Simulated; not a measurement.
Relaxed TiS2 (CdI2 type):

```
CELL_PARAMETERS angstrom
      6.81995     0.00000     0.00000
     -1.70499     2.95313     0.00000
      0.00000     0.00000     5.74070
ATOMIC_POSITIONS crystal
  Ti 0.00000 0.00000 0.00000
  Ti 0.50000 0.00000 0.00000
  S  0.16667 0.66667 0.24491
  S  0.66667 0.66667 0.24491
  S  0.33333 0.33333 0.75509
  S  0.83333 0.33333 0.75509
```

Method: r2SCAN+rVV10 (plane waves to 500 eV, PAW, scalar-relativistic). k mesh 13×13×7 (Γ-centred), Fermi-Dirac smearing 0.05 eV. TiS2 is run without spin polarisation. TiS2 was relaxed with its symmetry unable to fall.

One atom of the cell was then moved (with its periodic images), all else fixed, and the forces (eV/Å) came out as:

```
atom      Fx      Fy      Fz
----  ------  ------  ------
Ti1   -0.023   0.154   0.046
Ti2    0.336   0.122  -0.502
S3    -1.690  -0.567   0.463
S4     0.644   0.264   0.009
S5     0.129  -0.042  -0.146
S6     0.604   0.067   0.130
```

Which atom was moved, and by which vector (Å)?

S3, by (0.24, 0.00, 0.00), 0.24 Å in all.

(A displaced cell: forces are minus the slopes of the energy, force constants its curvatures, and phonons follow from these.)
